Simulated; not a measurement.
LaCl3:
```cif
data_Cl6La2
_chemical_formula_sum 'La2 Cl6'
_space_group_name_H-M_alt 'P63/m'
_space_group_IT_number 176
_space_group_name_Hall '-P 6c'
_cell_length_a 7.31530
_cell_length_b 7.31530
_cell_length_c 4.27822
_cell_angle_alpha 90.000
_cell_angle_beta 90.000
_cell_angle_gamma 120.000
loop_
_atom_site_label
_atom_site_type_symbol
_atom_site_symmetry_multiplicity
_atom_site_Wyckoff_symbol
_atom_site_fract_x
_atom_site_fract_y
_atom_site_fract_z
_atom_site_occupancy
La1 La 2 c 0.33333 0.66667 0.25000 1
Cl1 Cl 6 h 0.38527 0.29976 0.25000 1
```

Relaxed with LDA.

Question: Decompose the optical modes at the zone centre into irreducible representations, and say which are infrared and Raman allowed.

Answer: Point group 6/m: Γ_opt = 2Ag + Au + 2Bg + 2Bu + E1g + 2E1u + 3E2g + E2u. Infrared: Au, E1u. Raman: Ag, E1g, E2g.

Question: Assign frequencies (DFPT, LDA in a plane-wave PAW code; without the LO–TO term).

Answer: Bg 87, E2g 106, Bu 127, Au 166, E2u 169, E1u 175, Ag 179, E2g 179, E1g 186, E1u 197, Ag 208, E2g 216, Bg 218, Bu 260 cm⁻¹.

Subscripts of B labels follow the axes of the standard setting.

Space group P6_3/m. The first step of the workflow began from a Materials Project structure, measured or hypothetical; the Crystallography Open Database copy checked does not list it. Its standing as an ambient phase is unchecked. Symmetry was held in the LDA relaxation; its stability against distortions is not shown here. Scalar-relativistic: spin–orbit coupling is off unless named, which matters more the heavier the elements.

Potentials: the later of the program's two PAW sets.
